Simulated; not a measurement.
GaCo:
```cif
data_Co3Ga3
_chemical_formula_sum 'Co3 Ga3'
_space_group_name_H-M_alt 'P 1'
_space_group_IT_number 1
_cell_length_a 4.89961
_cell_length_b 4.89961
_cell_length_c 4.14199
_cell_angle_alpha 90.000
_cell_angle_beta 90.000
_cell_angle_gamma 120.000
loop_
_space_group_symop_operation_xyz
  'x, y, z'
loop_
_atom_site_label
_atom_site_type_symbol
_atom_site_fract_x
_atom_site_fract_y
_atom_site_fract_z
_atom_site_occupancy
Co1 Co 0.00000 0.50000 0.00000 1
Co2 Co 0.50000 0.00000 0.00000 1
Co3 Co 0.50000 0.50000 0.00000 1
Ga1 Ga 0.66667 0.33333 0.50000 1
Ga2 Ga 0.33333 0.66667 0.50000 1
Ga3 Ga 0.00000 0.00000 0.00000 1
```
The run is spin-polarised; directions of the spins, atom by atom: ↑ ↑ ↑ 0 0 0.

Relaxed with r²SCAN.

Task: Which orbitals make up the states near the Fermi level at the r²SCAN level (PAW)?

Result: Within 0.5 eV of the Fermi level: Co 3d 76 %, Ga 4p 19 %. Projections are on Löwdin-orthogonalised atomic valence shells; empty p or d shells of many metals are not among them.

Task: Tabulate the density of states.

Result: States/eV per cell of 6 atoms, in 0.25 eV bins, energy from the Fermi level.

```
E (eV)  total  Co 3d  Ga 4p  Ga 4s
------  -----  -----  -----  -----
-7.85    1.24   0.07   0.36   0.61
-7.60    1.39   0.10   0.38   0.69
-7.35    1.81   0.17   0.43   0.96
-7.10    1.54   0.20   0.32   0.84
-6.85    2.14   0.49   0.35   1.14
-6.60    1.69   0.38   0.32   0.87
-6.35    1.78   0.48   0.30   0.86
-6.10    1.73   0.55   0.30   0.71
-5.85    1.90   0.73   0.43   0.52
-5.60    1.14   0.41   0.34   0.25
-5.35    1.12   0.43   0.34   0.22
-5.10    2.04   1.12   0.51   0.24
-4.85    4.17   2.48   1.08   0.29
-4.60    4.48   2.87   1.15   0.17
-4.35    4.23   2.71   1.06   0.17
-4.10    4.69   3.34   0.92   0.19
-3.85    5.69   4.32   0.97   0.17
-3.60    7.85   6.16   1.25   0.19
-3.35    6.60   5.17   1.01   0.16
-3.10    9.14   7.74   0.99   0.16
-2.85    7.57   6.18   1.01   0.15
-2.60    8.96   7.49   1.13   0.11
-2.35   13.22  10.95   1.76   0.20
-2.10    8.10   6.70   0.87   0.35
-1.85    6.17   4.57   1.12   0.27
-1.60    5.99   4.43   1.19   0.17
-1.35    4.54   3.52   0.78   0.08
-1.10    2.76   1.88   0.68   0.08
-0.85    3.04   2.23   0.68   0.04
-0.60    2.51   1.74   0.65   0.05
-0.35    2.72   1.83   0.73   0.07
-0.10    2.92   2.03   0.71   0.09
0.15     3.87   2.90   0.78   0.08
0.40     6.85   5.71   0.87   0.12
0.65     5.11   4.26   0.62   0.12
0.90     3.29   2.12   0.82   0.20
1.15     2.63   1.38   0.92   0.20
1.40     1.97   0.82   0.82   0.20
1.65     1.79   0.62   0.83   0.22
1.90     1.96   0.59   0.98   0.26
2.15     2.43   0.78   1.17   0.32
2.40     2.19   0.63   1.07   0.32
2.65     2.03   0.49   1.05   0.31
2.90     1.76   0.37   0.94   0.28
3.15     1.72   0.34   0.91   0.29
3.40     1.62   0.32   0.84   0.28
3.65     1.50   0.26   0.77   0.28
3.90     1.87   0.29   0.96   0.33
4.15     1.81   0.27   0.91   0.34
4.40     2.20   0.31   1.16   0.36
4.65     2.13   0.27   1.16   0.33
```

Space group P6/mmm. The start of the workflow was typed in or built on a structure type; neither database checked (COD, Materials Project) lists it. COD files the formula under space group No. 221. Whether it is the stable phase at ambient conditions was not checked. Symmetry was held in the r²SCAN relaxation; whether a distortion lowers the energy is not shown. Magnetic state: ferromagnetic, the only order run, not a proven ground state. Other orbital occupations within this spin state were not tried. Spin–orbit coupling is left out wherever it is not named.

Potentials: the earlier of the program's two PAW sets. The files were generated under PBE; for other functionals the program regenerates the frozen cores, and for LDA and PBEsol the local potential too.
